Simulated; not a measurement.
All numbers below come from DFT PBE, scalar-relativistic, plane waves, PAW. Settings: cutoff 420 eV, Γ-centred meshes spaced at most about 0.3 Å⁻¹ (2π included), Gaussian smearing. No spin polarisation.

Temperature and zero-point effects are left out. Both are relaxed sheets, periodic along a and b.

Compare these two cells of BeBrCl, each relaxed at this level.

A. Layer group pmm2 (No. 23), a = 6.847 Å, b = 4.912 Å, γ = 134.0°, thickness 2.50 Å between the outermost nuclei. Be at height 1.17 Å has 2 Cl at 2.07 Å and 2 Br at 2.21 Å; Br at height 2.50 Å has 2 Be at 2.21 Å; Cl at height 0.00 Å has 2 Be at 2.07 Å.

B. Layer group p3m1 (No. 69), a = 3.398 Å, b = 3.398 Å, γ = 120.0°, thickness 2.62 Å between the outermost nuclei. Be at height 1.23 Å has 3 Cl at 2.32 Å and 3 Br at 2.40–2.41 Å; Br at height 2.62 Å has 3 Be at 2.40–2.41 Å; Cl at height 0.00 Å has 3 Be at 2.32 Å.

Question: Which is lower in energy, and by how much?

Answer: A is lower, by 243 meV/atom. A has layer group pmm2 (No. 23), 4.0 Å²/atom and a gap of 4.04 eV on its mesh; B has layer group p3m1 (No. 69), 3.3 Å²/atom and a gap of 4.52 eV. Counting Br or Cl atoms around Be (for each partner element, those within 1.25 times its shortest distance or 1.15 times the sum of covalent radii, where it is the nearest in units of that sum or under 1.3), A has Be 4 and B has Be 6. Origin: A, invented, then shaken at random and relaxed again; B, invented. Shaken at random and relaxed again, B falls into A, 243 meV/atom lower, so it is a saddle point or a shallow minimum.

Kohn–Sham gaps at this level usually fall short of measured ones. Cells without such a test can be saddle points.
